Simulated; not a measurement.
# InP with Ba replacing In: gradients before and after relaxing the atoms

Start: a supercell of InP (zinc blende type, F-43m) built from a structure deposited in the COD (the entry's cell lengths or inner coordinates differ somewhat from later room-temperature determinations), with all atoms left at the host's positions.

Space group F-43m (No. 216); a = 17.5830 Å.

```
site  Wyckoff  site symmetry       x       y       z
  Ba       4a           -43m  0.0000  0.0000  0.0000
 In2      48h            ..m  0.1667  0.0000  0.1667
 In5      16e            .3m  0.3333  0.8333  0.1667
 In9      16e            .3m  0.6667  0.6667  0.3333
In15      24f           2.mm  0.5000  0.6667  0.5000
 P28      16e            .3m  0.0833  0.9167  0.0833
 P29      24g           2.mm  0.2500  0.9167  0.2500
 P33      48h            ..m  0.5833  0.7500  0.4167
 P41      16e            .3m  0.4167  0.5833  0.4167
 P54       4c           -43m  0.7500  0.2500  0.7500
```

One atom of each set is listed; the run and its k-mesh use a cell of 54 atoms with edges of 12.43, 12.43, 12.43 Å.

The numbers come from a DFT calculation (PBE, plane waves and PAW, scalar-relativistic, 420 eV cutoff, Γ-centred 2×2×2 k-points, Fermi–Dirac smearing 0.01 eV, cell charge -1).

The largest force at the start is 3.7 eV/Å. Relaxing the ions at fixed cell moves them by 0.336 Å at most (atom 28, P) and 0.094 Å rms.

```
site  moved (Å)              first shell before               first shell after  V_zz before (10²¹ V/m²)  η before
  Ba      0.000                   4 P at 2.54 Å                   4 P at 2.87 Å                     0.00         –
 In2      0.040                   4 P at 2.54 Å              4 P at 2.47–2.54 Å                     1.62      0.93
 In5      0.008                   4 P at 2.54 Å                   4 P at 2.54 Å                     0.62      0.00
 In9      0.006                   4 P at 2.54 Å                   4 P at 2.54 Å                     0.37      0.00
In15      0.008                   4 P at 2.54 Å                   4 P at 2.54 Å                    -0.19      0.97
 P28      0.336  1 Ba at 2.54 Å, 3 In at 2.54 Å  3 In at 2.47 Å, 1 Ba at 2.87 Å                    -7.69      0.00
 P29      0.001                  4 In at 2.54 Å             4 In at 2.50–2.54 Å                    -0.64      0.37
 P33      0.007                  4 In at 2.54 Å                  4 In at 2.54 Å                     0.32      0.92
 P41      0.001                  4 In at 2.54 Å                  4 In at 2.54 Å                    -0.13      0.00
```

Question: What are V_zz and η after the relaxation?

Answer: 

| site | V_zz after | η after | change of V_zz |
| --- | --- | --- | --- |
| Ba | 0.00 | – | 0.00 |
| In2 | 4.18 | 0.51 | +2.56 |
| In5 | 0.94 | 0.00 | +0.32 |
| In9 | 0.66 | 0.00 | +0.29 |
| In15 | -0.38 | 0.88 | -0.19 |
| P28 | -10.20 | 0.00 | -2.51 |
| P29 | -1.77 | 0.06 | -1.13 |
| P33 | 0.23 | 0.42 | -0.09 |
| P41 | -0.16 | 0.00 | -0.03 |

The largest change of V_zz is on In2, from 1.62 to 4.18. In per cent, |V_zz| changes by +53 to +158 on In, +33 to +178 on P (all sites that start above 0.5). Where |V_zz| stays above 0.1, η moves most on P33, from 0.92 to 0.42. Other sites without a gradient aren't listed.

The defect repeats with the cell of 54 atoms, so it feels its images: sites between two images don't show the values beside a lone defect, and zeros or small values of η there can come from the images' arrangement. A uniform background compensates the cell's charge. Without spin–orbit coupling (the program notes it for Ba and In) the gradients can shift by some per cent, and by up to a factor of two, as the program warns. With a gap of 0.5 eV on this mesh, small gradients can still move by 0.1 × 10²¹ V/m² or more as the k-mesh gets denser.
Before: The neighbours have not yet relaxed around the defect (largest force 3.7 eV/Å), so the values at and beside it are those of a strained start, not of the defect in a real crystal.
After: The relaxation keeps the site symmetry -43m of the start, so the impurity can't leave its site; a start off the site could end lower.

Run times: of two timed runs behind this (inputs of 54 atoms), the shorter needed 46 s of wall time and the longer 1.8 min, on 4 threads of Arm Neoverse V2. Launch command: `dft run input.yaml --threads 4 --pin off --max-ram 8192MiB --backend cpu --events-out ev --progress --plain --runs-dir out`. The machines were shared, and the program was a development build.
